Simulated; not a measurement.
**Sc2S under compression: one row to predict**

The structure comes from a proposed guess, relaxed at this level; another structure or a mixture of phases may lie lower.

These are results of an electronic-structure code, DFT PBE, scalar-relativistic, plane waves, PAW, not measurements. Cutoff 420 eV, Γ-centred 6×6×6 mesh (12-atom cell), Gaussian smearing of 0.10 eV, no spin polarisation.

```yaml
crystal:
  lattice:
    - [0.00000, 4.98414, 4.98414]
    - [4.98414, 0.00000, 4.98414]
    - [4.98414, 4.98414, 0.00000]
  atoms:
    - { symbol: Sc, position: [0.36962, 0.89113, 0.36962] }
    - { symbol: Sc, position: [0.89113, 0.36962, 0.36962] }
    - { symbol: Sc, position: [0.35887, 0.88038, 0.88038] }
    - { symbol: Sc, position: [0.36962, 0.36962, 0.89113] }
    - { symbol: Sc, position: [0.88038, 0.88038, 0.35887] }
    - { symbol: Sc, position: [0.36962, 0.36962, 0.36962] }
    - { symbol: Sc, position: [0.88038, 0.35887, 0.88038] }
    - { symbol: Sc, position: [0.88038, 0.88038, 0.88038] }
    - { symbol: S, position: [0.62500, 0.62500, 0.12500] }
    - { symbol: S, position: [0.62500, 0.62500, 0.62500] }
    - { symbol: S, position: [0.12500, 0.62500, 0.62500] }
    - { symbol: S, position: [0.62500, 0.12500, 0.62500] }
```

The cell was set to several volumes, with shape and atoms relaxed at each where symmetry leaves them free. Pressure is positive in compression, and energies count from the lowest row. No row has a gap on its mesh.

```
row  V (Å³/atom)  P (GPa)  ΔE (meV/atom)
  1       18.159    12.15           83.7
  2       18.779        ?              ?
  3       19.398     5.10           18.5
  4       20.017     2.35            4.3
  5       20.636     0.00            0.0
  6       21.255    -1.99            4.0
  7       21.874    -3.69           15.1
  8       22.699    -5.55           38.7
```

Question: Find B = −V·ΔP/ΔV from rows 4 and 6 and from rows 1 and 3, and from the two its slope B′ and its value B0 at zero pressure.

Answer: Rows 4 and 6 give −(20.017 + 21.255)/2 × (-1.99 − (2.35))/(21.255 − 20.017) = 72.3 GPa at a mean pressure of 0.18 GPa. Rows 1 and 3 give −(18.159 + 19.398)/2 × (5.10 − (12.15))/(19.398 − 18.159) = 106.9 GPa at a mean pressure of 8.62 GPa. So B′ = (106.9 − 72.3)/(8.62 − (0.18)) = 4.10 and B0 = 72.3 − 4.10 × (0.18) = 71.6 GPa. A third-order Birch–Murnaghan fit to all the energies gives B0 = 71.5 GPa and B′ = 4.5.

Question: Estimate the pressure and energy of row 2.

Answer: From row 5, V0 = 20.636 × (1 + (0.00)/71.6) = 20.636 Å³/atom. Murnaghan's form P = (B0/B′)·[(V0/V)^B′ − 1] gives (71.6/4.10) × [(20.636/18.779)^4.10 − 1] = 8.24 GPa; the computed pressure is 8.37 GPa, so the estimate is off by -0.13 GPa. The work of compression from row 3, with the mean of the two pressures, gives ΔE = 18.5 + (8.24 + 5.10)/2 × (19.398 − 18.779)/160.2 × 1000 = 44.3 meV/atom (1 eV/Å³ = 160.2 GPa); the computed value is 44.4 meV/atom.

The cell is a metal run without spin; a magnetic state may lie lower. All volumes keep the k mesh of the relaxed cell. A later test with randomly moved atoms came back to the same energy, though modes that don't fit the test's cell weren't probed.

Wall time of the runs with 12 atoms in the input, where recorded: PBE relaxation (7 runs), 96 s to 2 min each; PBE cell relaxation (2 runs), 48 s to 5.1 min each. They ran on one thread of Arm Neoverse N1. Launch command: `dft run input.yaml --threads 1 --pin off --max-ram 2560MiB --backend cpu --events-out ev --progress --plain --runs-dir out`. This isn't a like-for-like benchmark. The hosts were shared, and the program was a development build.
